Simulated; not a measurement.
P (black phosphorus), relaxed and computed with several functionals (plane waves, PAW).

```csv
functional,a (Å),c (Å),V (Å³/atom),gap (eV)
PBE+D3(BJ),3.323,4.160,17.62,none
r²SCAN,3.300,4.557,20.71,0.25
PBEsol,3.318,4.193,17.92,none
r²SCAN+D4,3.298,4.473,19.71,none
PBE,3.311,4.566,21.34,0.14
LDA,3.312,4.119,17.35,none
```

Weakly bound layers, chains or molecules computed without a dispersion correction, so cells and soft constants are ill determined: P, black phosphorus with r²SCAN; P, black phosphorus with PBEsol; P, black phosphorus with PBE; P, black phosphorus with LDA. All cells were relaxed under the symmetry of their starts (and spin orders); stability against distortions was not tested throughout.

Potentials: the earlier of the program's two PAW sets. The files were generated under PBE; for other functionals the program regenerates the frozen cores, and for LDA and PBEsol the local potential too.

The program is a plane-wave DFT code.
